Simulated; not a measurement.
H4IN in space group Imm2 (No. 44; H on 4c, H on 4d, I on 2b, N on 2a) under volume change, r²SCAN+D4 in a plane-wave PAW code, shape and atoms relaxed at each volume.

```
V (Å³/atom)  E − E(relaxed) (meV/atom)  P (GPa)  gap on the k-mesh (eV)
-----------  -------------------------  -------  ----------------------
14.327                             5.5     1.36                    4.51
14.799                               ?        ?                       ?
15.271                             0.5     0.37                    4.41
15.744                             0.0     0.00                    4.36
16.216                               ?        ?                       ?
16.688                             1.8    -0.55                    4.27
17.160                             3.7    -0.74                    4.24
```

Problem. What belongs in the gaps?

Solution. 
- 16.216, E − E(relaxed) (meV/atom): 0.5
- 16.216, P (GPa): -0.31
- 16.216, gap on the k-mesh (eV): 4.31
- 14.799, E − E(relaxed) (meV/atom): 2.3
- 14.799, P (GPa): 0.83
- 14.799, gap on the k-mesh (eV): 4.47

Problem. What does a third-order Birch–Murnaghan fit give for V₀, B₀ and B′?

Solution. V₀ = 15.74 Å³/atom, B₀ = 11.1 GPa, B′ = 5.7.

Problem. How does the gap respond to pressure near equilibrium?

Solution. dE_g/d ln V ≈ -1.6 eV, so dE_g/dP = −(dE_g/d ln V)/B₀ ≈ 140 meV/GPa (for the gap sampled on this mesh).

The first step of the workflow began from a Materials Project structure, measured or hypothetical; the Crystallography Open Database copy checked does not list it. Whether it is the stable phase at ambient conditions was not checked. The cell was relaxed with r²SCAN+D4 under the symmetry of its start. At this level the phase is dynamically unstable (imaginary phonons). Spin–orbit coupling is left out wherever it is not named.

Potentials: the later of the program's two PAW sets.
